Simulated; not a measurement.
# Calculated with an electronic-structure code: Sr2Cu3Bi2S2, settings compared

Launch command:

```bash
dft run input.yaml --threads 1 --pin off --max-ram 2560MiB --backend cpu --events-out ev --progress --plain --runs-dir out
```

input.yaml:

```yaml
crystal:
  lattice:
    - [0.0, 4.355684, 0.0]
    - [4.355684, 0.0, 0.0]
    - [2.177842, 2.177842, -10.121131]
  atoms:
    - { symbol: Sr, position: [0.5921, 0.5921, 0.8158] }
    - { symbol: Sr, position: [0.4079, 0.4079, 0.1842] }
    - { symbol: Cu, position: [0.0, 0.0, 0.0] }
    - { symbol: S, position: [0.171, 0.171, 0.658] }
    - { symbol: S, position: [0.829, 0.829, 0.342] }
    - { symbol: Cu, position: [0.25, 0.75, 0.5] }
    - { symbol: Cu, position: [0.75, 0.25, 0.5] }
    - { symbol: Bi, position: [0.0, 0.5, 0.0] }
    - { symbol: Bi, position: [0.5, 0.0, 0.0] }
  symmetry: { tolerance: 0.0003 }
kpoints:
  mp_grid: { grid: [4, 4, 4], shift: [0, 0, 0] }
magnetization:
  spin_polarized: false
scf:
  occupations: { method: fermi_dirac }
hamiltonian:
  pseudopotentials: { kind: paw }
  xc: pbe
basis:
  ecutwfc: 420
output:
  forces: true
  stress: true
  eigenvalues: true
```

Origin of the cell: a known structure type with other elements, at an estimated volume, so it need not be a known compound.

The smearing width isn't typed, so it takes its default of 0.1 eV.

Output of this run (shortened):

```
Pseudopotentials: kind: paw
Pseudopotential: Sr, paw, valence charge 10, recommended cutoff 420 eV (normal), Sr.paw
Pseudopotential: Cu, paw, valence charge 19, recommended cutoff 420 eV (normal), Cu.paw
Pseudopotential: S, paw, valence charge 6, recommended cutoff 420 eV (normal), S.paw
Pseudopotential: Bi, paw, valence charge 15, recommended cutoff 420 eV (normal), Bi.paw
Functional definition: PBE
  exchange = pbe_x(kappa = kappa, mu = beta*pi^2/3)
  correlation = pbe_c(beta = beta)
Crystal: 9 atoms, lattice volume = 192.018 Å³
Basis set: ecut = 420 eV, 3785 PW (Γ), exchange–correlation on 60×60×144 points (8 copies of the dense FFT grid, shifted against one another)
Bands: 72, of which v1, the nominal top of the filled ones, is band 60 counted from 1 (59 counted from 0)
Symmetry: 16 space group operations
[… 10 lines left out …]
Initial density: superposition of atomic densities (neutral atoms: chi_scale 0, normalization atom), corrected by the library's trained network
Functional: x = pbe(κ = 0.804, μ = 0.219515), c = pbe(β = 0.066725)
SCF iter   1: F=—  HF=-53554.489513 eV  Δρ=4.41e-3  dr2=1.46e-1  defer=1
SCF iter   2: F=—  HF=-53554.498199 eV  Δρ=3.31e-3  dr2=1.75e-1  defer=29
SCF iter   3: F=—  HF=-53554.482005 eV  Δρ=1.73e-3  dr2=5.77e-3  defer=29
SCF iter   4: F=—  HF=-53554.481144 eV  Δρ=1.75e-3  dr2=3.85e-3  defer=17
SCF iter   5: F=—  HF=-53554.480362 eV  Δρ=1.61e-4  dr2=3.82e-5  defer=10
SCF iter   6: F=—  HF=-53554.480360 eV  Δρ=5.27e-5  dr2=4.87e-6  defer=4
SCF iter   7: F=—  HF=-53554.480360 eV  Δρ=1.63e-5  dr2=4.57e-7  defer=4
SCF iter   8: F=—  HF=-53554.480360 eV  Δρ=1.81e-5  dr2=4.45e-7
SCF iter   9: F=-53554.480360 eV  HF=-53554.480360 eV  Δρ=2.52e-6  dr2=1.25e-8
SCF 1 converged in 9 iterations: F = -53554.480360 eV  dr2 = 1.25e-8
SCF converged after 9 iterations
Free energy (F): -53554.480360 eV
Harris-Foulkes:  -53554.480360 eV  (|F-HF|=1.01e-8)
Internal energy: -53554.399870 eV  (E = F + TS)
E sigma→0 (E₀):  -53554.440115 eV
Entropy (-TS):   -0.080491 eV (-8.943 meV/atom)
Fermi energy:    11.165325 eV
--- Per-component energies (eV) ---
  E_band       = -1654.976990
  E_kinetic    = 2248.824379
  E_local      = -23413.589695  (includes V_loc(G=0)·N_el)
  E_nonlocal   = 2788.167699
  E_hartree    = 9971.923870
  E_xc         = -1120.641205
  E_vxc        = -1146.207545  (∫ρ·V_xc dr)
  E_paw        = -32937.459108  (= ΣΔE_a)
  E_vpaw       = -2076.022308  (= ΣTr[D̂ρ^β])
  E_aug_tail   = -0.000055  (compensation charges beyond the density's cutoff)
  E_ewald      = -11091.625756
  E_smearing   = -0.080491  (= −TS)
  Σ components = -53554.480360   (vs F -53554.480360, Δ=0.00e0)
--- Forces (eV/Å), atoms counted from 1 ---
  atom   1  Sr     0.000000     0.000000     7.354366
  atom   2  Sr     0.000000     0.000000    -7.354366
  atom   3  Cu     0.000000    -0.000000     0.000000
  atom   4  S      0.000000    -0.000000     1.166990
  atom   5  S      0.000000    -0.000000    -1.166990
  atom   6  Cu     0.000000     0.000000     0.000000
  atom   7  Cu     0.000000     0.000000     0.000000
  atom   8  Bi     0.000000    -0.000000     0.000000
  atom   9  Bi    -0.000000     0.000000     0.000000
  max |Σ_I F_I| component: 3.25e-19 eV/Å
--- Stress (GPa, compression-positive) ---
       33.930782       0.000000       0.000000
        0.000000      33.930782       0.000000
        0.000000       0.000000      15.384802
  P = ⅓ Tr σ = 27.7488 GPa (277.488 kbar)
```

The same input was run again with these changes:

1. `scf.mixing.algorithm` default → broyden; `scf.mixing.beta` default → 0.1; `scf.mixing.ndim` default → 2
2. `scf.eigensolver.kind` default → davidson; `scf.occupations.width` default → 0.1
3. `crystal.atoms[0].symbol` Sr → Xx; `scf.max_iter` default → 75

| run | end | SCF iterations | P (GPa) | max force component (eV/Å) | moment (μB) | ΔE(σ→0) (meV/atom) |
| --- | --- | --- | --- | --- | --- | --- |
| base | converged | 9 | 27.75 | 7.354 | – | 0 |
| 1 | converged | 17 | 27.75 | 7.354 | – | 0.00 |
| 2 | converged | 8 | 27.75 | 7.355 | – | 0.00 |
| 3 | input refused | 0 | – | – | – | – |

Energies are compared only where functional, datasets, charge and starting cell are the same.

Caveats of the base run: no moments, though an odd count or open d shells may carry them; no spin-orbit coupling, though heavy elements are present; the given cell is far from equilibrium, with atoms too close or a volume far off; the k mesh is coarse if the cell is a metal.

The base run ran for 7.2 s on 1 thread of Intel(R) Xeon(R) 6975P-C (Granite Rapids) (shared host), peak memory 0.66 GiB, from the program's own first density.
